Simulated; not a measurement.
Ti (space group P6/mmm)

```cif
data_Ti3
_chemical_formula_sum 'Ti3'
_space_group_name_H-M_alt 'P 1'
_space_group_IT_number 1
_cell_length_a 4.56785
_cell_length_b 4.56785
_cell_length_c 2.82473
_cell_angle_alpha 90.000
_cell_angle_beta 90.000
_cell_angle_gamma 120.000
loop_
_space_group_symop_operation_xyz
  'x, y, z'
loop_
_atom_site_label
_atom_site_type_symbol
_atom_site_fract_x
_atom_site_fract_y
_atom_site_fract_z
_atom_site_occupancy
Ti1 Ti 0.00000 0.00000 0.00000 1
Ti2 Ti 0.33333 0.66667 0.50000 1
Ti3 Ti 0.66667 0.33333 0.50000 1
```

This relaxed cell (volume V₀) is scaled evenly in all directions, its shape held. Symmetry pins the atoms to their sites.

All values below come from r2SCAN (plane waves to 500 eV, PAW, scalar-relativistic). k mesh 12×12×16 (Γ-centred), Fermi-Dirac smearing 0.05 eV. Energies are smeared free energies. Stress and pressure are positive under compression. This is the ω phase of Ti, known from high-pressure experiments; at ambient conditions Ti is hcp (space group No. 194), and at high temperature bcc (No. 229). Ti is run without spin polarisation. Ti was relaxed with its symmetry unable to fall. The zero of ΔE is the relaxed starting cell.

```tsv
V/V₀	ΔE (eV/atom)	P (GPa)
0.940	0.025	8.2
0.952	0.016	6.3
0.964	0.009	4.6
0.976	0.004	3.0
0.988	0.001	1.5
1.000	0.000	0.0
1.012	0.001	-1.4
1.024	0.003	-2.7
1.036	0.008	-3.9
1.048	0.013	-5.1
1.060	[?]	-6.2
```

**Question.** What belongs in the gaps?

**Answer.** 
- 1.060, ΔE (eV/atom): 0.021

(Under strain, the slope of the energy per volume gives the stress and its curvature an elastic modulus.)
